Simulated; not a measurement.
A run. Input:

Input:
```yaml
crystal:
  lattice:
    - [4.9126506138, 0.0, 0.0]
    - [0.0, 5.0058261355, 0.0]
    - [-0.0932249121, 0.0, 5.1777456328]
  atoms:
    - { symbol: Ta, position: [0.7216603646, 0.7455546964, 0.0486533202] }
    - { symbol: Ta, position: [0.2783396354, 0.2455546964, 0.9513466798] }
    - { symbol: Ta, position: [0.7397415523, 0.2547496186, 0.4697804067] }
    - { symbol: Ta, position: [0.2602584477, 0.7547496186, 0.5302195933] }
    - { symbol: N, position: [0.9261109016, 0.6211066432, 0.3657443712] }
    - { symbol: N, position: [0.0738890984, 0.1211066432, 0.6342556288] }
    - { symbol: O, position: [0.9293473706, 0.1370091038, 0.1258956274] }
    - { symbol: O, position: [0.0706526294, 0.6370091038, 0.8741043726] }
    - { symbol: N, position: [0.5386719987, 0.5071397158, 0.7368067319] }
    - { symbol: N, position: [0.4613280013, 0.0071397158, 0.2631932681] }
    - { symbol: O, position: [0.5565547261, 0.0084402222, 0.7700968653] }
    - { symbol: O, position: [0.4434452739, 0.5084402222, 0.2299031347] }
kpoints:
  mp_grid: { grid: [6, 6, 6] }
basis: { xc_grid: 2 }
hamiltonian:
  xc: pbe
  pseudopotentials: { paw: { folder: ./paw }, kind: paw }
scf:
  occupations: { method: gaussian, width: 0.01 }
relax:
  f_tol: 0.01
  max_steps: 60
  cell: { stress_tol: 0.03 }
output: { eigenvalues: true }
```

Output (shortened):

```
Pseudopotential: Ta, paw, valence charge 13
Pseudopotential: N, paw, valence charge 5
Pseudopotential: O, paw, valence charge 6
Functional definition: PBE
Crystal: 12 atoms, lattice volume = 127.330 Å³
Basis set: ecut = 420 eV, 2495 PW (Γ), exchange–correlation on 72×72×72 points (8 copies of the dense FFT grid, shifted against one another)
Bands: 60, of which v1, the nominal top of the filled ones, is band 48 counted from 1 (47 counted from 0)
Symmetry: 2 space group operations
Space group: P21 (ITA 4), of the structure as read, at distance tolerance 5.0e-5 Å
k-points: 80 of 216 (time reversal used)
SCF iter   1: F=—  HF=-43556.629555 eV  |F-HF|=—  |Δ(HF+E_count)|=         —  Δρ=1.33e-1  dr2=2.92e1  ethr=3.10e-3  ⟨swp⟩=5.3  Hψ=18000  notcnv=0  defer=62
preconditioner: auto → Resta (q_TF=auto, 2.603 Å⁻¹)
SCF iter   2: F=—  HF=-43550.317255 eV  |F-HF|=—  |Δ(HF+E_count)|=    6.31e0  Δρ=5.02e-2  dr2=2.02e0  ethr=3.10e-3  ⟨swp⟩=3.0  Hψ=8915  notcnv=0  defer=448
SCF iter   3: F=—  HF=-43550.087099 eV  |F-HF|=—  |Δ(HF+E_count)|=   2.30e-1  Δρ=2.65e-2  dr2=7.11e-1  ethr=2.10e-3  ⟨swp⟩=2.9  Hψ=7132  notcnv=0  defer=448
SCF iter   4: F=—  HF=-43550.001762 eV  |F-HF|=—  |Δ(HF+E_count)|=   8.53e-2  Δρ=5.92e-3  dr2=3.98e-2  ethr=7.40e-4  ⟨swp⟩=2.7  Hψ=7681  notcnv=0  defer=448
SCF iter   5: F=—  HF=-43550.001296 eV  |F-HF|=—  |Δ(HF+E_count)|=   4.67e-4  Δρ=2.87e-3  dr2=8.52e-3  ethr=4.15e-5  ⟨swp⟩=2.2  Hψ=8383  notcnv=0  defer=448
SCF iter   6: F=—  HF=-43550.001994 eV  |F-HF|=—  |Δ(HF+E_count)|=   6.99e-4  Δρ=9.32e-4  dr2=9.66e-4  ethr=8.87e-6  ⟨swp⟩=2.0  Hψ=7323  notcnv=0  defer=444
SCF iter   7: F=—  HF=-43550.002539 eV  |F-HF|=—  |Δ(HF+E_count)|=   5.45e-4  Δρ=2.52e-4  dr2=9.09e-5  ethr=1.01e-6  ⟨swp⟩=2.0  Hψ=7258  notcnv=0  defer=444
SCF iter   8: F=—  HF=-43550.002598 eV  |F-HF|=—  |Δ(HF+E_count)|=   5.87e-5  Δρ=1.44e-4  dr2=2.85e-5  ethr=9.47e-8  ⟨swp⟩=2.0  Hψ=6643  notcnv=0  defer=444
SCF iter  10: F=-43550.002599 eV  HF=-43550.002599 eV  |F-HF|=1.80e-8  |Δ(HF+E_count)|=   8.24e-7  Δρ=6.73e-6  dr2=5.09e-8  ethr=1.04e-10  ⟨swp⟩=13.8  Hψ=23965  notcnv=0
SCF 1 converged in 10 iterations: F = -43550.002599 eV  dr2 = 5.09e-8
relax step   1: F+E_penalty+E_count = -43550.00259878 eV  Δ(F+E_penalty+E_count) = +0.000e0 eV  max|allowed force component| = 2.727e-3 eV/Å  Δτ_max = 0.0000 Å  P = -0.021 GPa  Ω = 127.330 Å³  (10 SCF iters, dr2 threshold 1.00e-7 eV, accepted)
Crystal: 12 atoms, lattice volume = 127.321 Å³
iter 1 solved again at ethr=2.56e-9 eV; its pass at ethr=3.10e-3 eV (dr2=2.46e-6 eV) is discarded
SCF iter   1: F=—  HF=-43550.002610 eV  |F-HF|=—  |Δ(HF+E_count)|=         —  Δρ=4.47e-5  dr2=2.42e-6  ethr=2.56e-9  ⟨swp⟩=2.9  Hψ=18759  notcnv=0
preconditioner: auto → Resta (q_TF=auto, 2.603 Å⁻¹)
SCF iter   2: F=—  HF=-43550.002625 eV  |F-HF|=—  |Δ(HF+E_count)|=   1.56e-5  Δρ=2.16e-5  dr2=4.65e-7  ethr=2.52e-9  ⟨swp⟩=2.0  Hψ=6838  notcnv=0
SCF iter   3: F=—  HF=-43550.002625 eV  |F-HF|=—  |Δ(HF+E_count)|=   7.22e-8  Δρ=9.62e-6  dr2=1.12e-7  ethr=4.85e-10  ⟨swp⟩=2.1  Hψ=6249  notcnv=0
SCF iter   4: F=—  HF=-43550.002625 eV  |F-HF|=—  |Δ(HF+E_count)|=   1.39e-8  Δρ=2.47e-6  dr2=7.92e-9  ethr=1.17e-10  ⟨swp⟩=2.0  Hψ=6998  notcnv=0
SCF iter   5: F=-43550.002625 eV  HF=-43550.002625 eV  |F-HF|=2.91e-10  |Δ(HF+E_count)|=   1.58e-9  Δρ=9.05e-7  dr2=9.06e-10  ethr=4.97e-12  ⟨swp⟩=6.4  Hψ=17700  notcnv=0
SCF 2 converged in 5 iterations: F = -43550.002625 eV  dr2 = 9.06e-10
relax step   2: F+E_penalty+E_count = -43550.00262509 eV  Δ(F+E_penalty+E_count) = -2.631e-5 eV  max|allowed force component| = 1.475e-3 eV/Å  Δτ_max = 0.0002 Å  P = +0.005 GPa  Ω = 127.321 Å³  energy of the carried Pulay correction = +2.397e-5 eV  (5 SCF …
Crystal: 12 atoms, lattice volume = 127.321 Å³
iter 1 solved again at ethr=1.75e-8 eV; its pass at ethr=3.10e-3 eV (dr2=1.68e-5 eV) is discarded
SCF iter   1: F=—  HF=-43550.002588 eV  |F-HF|=—  |Δ(HF+E_count)|=         —  Δρ=1.72e-6  dr2=1.32e-9  ethr=1.75e-8  ⟨swp⟩=4.1  Hψ=34923  notcnv=0
preconditioner: auto → Resta (q_TF=auto, 2.603 Å⁻¹)
SCF iter   2: F=—  HF=-43550.002605 eV  |F-HF|=—  |Δ(HF+E_count)|=   1.71e-5  Δρ=9.99e-7  dr2=6.11e-10  ethr=1.37e-12  ⟨swp⟩=3.7  Hψ=11420  notcnv=0
SCF iter   3: F=—  HF=-43550.002605 eV  |F-HF|=—  |Δ(HF+E_count)|=  3.64e-10  Δρ=5.36e-7  dr2=2.40e-10  ethr=1.00e-12  ⟨swp⟩=1.2  Hψ=5219  notcnv=0
SCF iter   4: F=—  HF=-43550.002605 eV  |F-HF|=—  |Δ(HF+E_count)|=  2.18e-10  Δρ=2.44e-7  dr2=6.28e-11  ethr=1.00e-12  ⟨swp⟩=1.0  Hψ=4800  notcnv=0
SCF iter   5: F=-43550.002605 eV  HF=-43550.002605 eV  |F-HF|=7.28e-12  |Δ(HF+E_count)|=  7.28e-12  Δρ=1.58e-7  dr2=7.48e-12  ethr=1.00e-12  ⟨swp⟩=4.0  Hψ=15266  notcnv=0
SCF 3 converged in 5 iterations: F = -43550.002605 eV  dr2 = 7.48e-12
relax step   3: F+E_penalty+E_count = -43550.00260544 eV  Δ(F+E_penalty+E_count) = +1.965e-5 eV  max|allowed force component| = 1.481e-3 eV/Å  Δτ_max = 0.0000 Å  P = +0.004 GPa  Ω = 127.321 Å³  stress off target by 1.50e-2 GPa  SCF on the basis re-selected at …
basis re-selected at this cell: Δ(F+E_penalty+E_count) = +1.965e-5 eV, ΔP =  0.000 GPa vs the last step
the relaxation is at rest under the 2 symmetry operations that the run kept from its start: a minimum is not shown …
SCF converged after 5 iterations
Stability not checked: this state was not tested for a lower state beside it, because too few of the mixer's solves of this state at the end of the SCF gave a …
Free energy (F): -43550.002605 eV
Harris-Foulkes:  -43550.002605 eV  (|F-HF|=7.28e-12)
Internal energy: -43550.002605 eV  (E = F + TS)
E sigma→0 (E₀):  -43550.002605 eV
Fermi energy:    14.844882 eV
--- Per-component energies (eV) ---
  E_band       = -465.133931
  E_kinetic    = 2743.722519
  E_local      = -4218.425588  (includes V_loc(G=0)·N_el)
  E_nonlocal   = 310.657276
  E_hartree    = 1480.988418
  E_xc         = -1805.045252
  E_vxc        = -1596.137410  (∫ρ·V_xc dr)
  E_paw        = -34382.076688  (= ΣΔE_a)
  E_vpaw       = -666.934545  (= ΣTr[D̂ρ^β])
  E_aug_tail   = 0.007000  (compensation charges beyond the density's cutoff)
  E_ewald      = -7679.830290
  E_smearing   =  0.000000  (= −TS)
  E_closure    =  0.000000  (closes the sum)
  Σ components = -43550.002605   (vs F -43550.002605, Δ=0.00e0)
  [band-id]    e_kinetic+e_local+e_nonlocal+2·e_hartree+e_vxc+e_vpaw+e_augmentation_tail = -465.133911   (vs E_band -465.133931, Δ=1.98e-5)
--- Forces (eV/Å), atoms counted from 1 ---
  atom   1  Ta    -0.00034175    -0.00001489    -0.00091798
  atom   2  Ta     0.00034175    -0.00001489     0.00091798
  atom   3  Ta    -0.00066714    -0.00001760    -0.00009144
  atom   4  Ta     0.00066714    -0.00001760     0.00009144
  atom   5  N      0.00008850    -0.00015566     0.00070358
  atom   6  N     -0.00008850    -0.00015566    -0.00070358
  atom   7  O      0.00078663    -0.00021183     0.00088819
  atom   8  O     -0.00078663    -0.00021183    -0.00088819
  atom   9  N      0.00148065    -0.00097715    -0.00094669
  atom  10  N     -0.00148065    -0.00097715     0.00094669
  atom  11  O      0.00050040     0.00137747     0.00080382
  atom  12  O     -0.00050040     0.00137747    -0.00080382
  max |Σ_I F_I| component: 6.86e-7 eV/Å
--- Stress (GPa, compression-positive) ---
        0.007411       0.000000      -0.001914
        0.000000      -0.009151       0.000000
       -0.001914       0.000000       0.014500
  P = ⅓ Tr σ = 0.0043 GPa (0.043 kbar)
--- Band table (eV; the first three rows and the last of 80) ---
  k-point 0: bands = ["-54.5399", "-54.5312", "-54.2096", "-54.2027", "-21.2390", "-21.1575", "-21.0484", "-21.0242", "-20.9699", "-20.8768", "-20.7574", "-20.7379", "-20.7128", "-20.6758", "-20.6016", "-20.5931", "-5.4365", "-4.6411", "-3.8008", "-3.6834", …
  k-point 1: bands = ["-54.5399", "-54.5312", "-54.2097", "-54.2027", "-21.2327", "-21.1540", "-21.0496", "-21.0162", "-20.9661", "-20.8775", "-20.7629", "-20.7410", "-20.7147", "-20.6854", "-20.6025", "-20.5949", "-5.3669", "-4.6568", "-3.8127", "-3.6915", …
  k-point 2: bands = ["-54.5398", "-54.5312", "-54.2097", "-54.2026", "-21.2195", "-21.1474", "-21.0515", "-21.0023", "-20.9526", "-20.8805", "-20.7771", "-20.7478", "-20.7184", "-20.7045", "-20.6043", "-20.5982", "-5.1944", "-4.7188", "-3.8387", "-3.7085", …
  k-point 79: bands = ["-54.5354", "-54.5354", "-54.2062", "-54.2062", "-21.2224", "-21.2224", "-21.0345", "-21.0345", "-20.9314", "-20.9314", "-20.7348", "-20.7348", "-20.6873", "-20.6873", "-20.5942", "-20.5942", "-4.8672", "-4.8672", "-3.8388", "-3.8388", …
--- Relaxed structure (2 steps of the walk, 2 accepted, 1 SCFs on fresh bases) ---
  F+E_penalty+E_count = -43550.00260544 eV   max|allowed force component| = 1.481e-3 eV/Å   (the final SCF, on the basis selected at the relaxed cell)
  cell:  # Å, volume = 127.3209 Å³
    - [4.912627774961355, 0.0, 0.000260525007213974]
    - [0.0, 5.00594230896543, 0.0]
    - [-0.09294989531715221, 0.0, 5.1772549006326996]
  atoms:
    - { symbol: Ta, position: [0.7216731557965776, 0.7455681592613386, 0.04863017503622606] }
    - { symbol: Ta, position: [0.2783268442034225, 0.24556815926133857, 0.951369824963774] }
    - { symbol: Ta, position: [0.7397624368042088, 0.25474658035552805, 0.46979803179927043] }
    - { symbol: Ta, position: [0.26023756319579133, 0.754746580355528, 0.5302019682007295] }
    - { symbol: N, position: [0.9261156431023848, 0.6210760304053041, 0.36570923202521227] }
    - { symbol: N, position: [0.07388435689761527, 0.12107603040530421, 0.6342907679747878] }
    - { symbol: O, position: [0.929313403810776, 0.13700922486210956, 0.12587870309679922] }
    - { symbol: O, position: [0.07068659618922395, 0.6370092248621095, 0.8741212969032007] }
    - { symbol: N, position: [0.5386551279062822, 0.5071671294813558, 0.7367739893142222] }
    - { symbol: N, position: [0.46134487209371783, 0.007167129481355805, 0.26322601068577783] }
    - { symbol: O, position: [0.5565285489198839, 0.008432875634363776, 0.7700950206380255] }
    - { symbol: O, position: [0.44347145108011615, 0.5084328756343636, 0.22990497936197435] }
```

Cost: very roughly 4 core-minutes on shared cores.

Space group P2_1. The start of the workflow was typed in or built on a structure type; neither database checked (COD, Materials Project) lists it. COD files the formula under space group No. 12, 14, 191, so this cell is another polymorph or a model. Whether it is the stable phase at ambient conditions was not checked. The PBE relaxation kept the symmetry of its start; whether a distortion lowers the energy is not shown. No spin polarisation was allowed. Scalar-relativistic: spin–orbit coupling is off unless named, which matters more the heavier the elements.

Potentials: the earlier of the program's two PAW sets.

The program is a plane-wave DFT code.
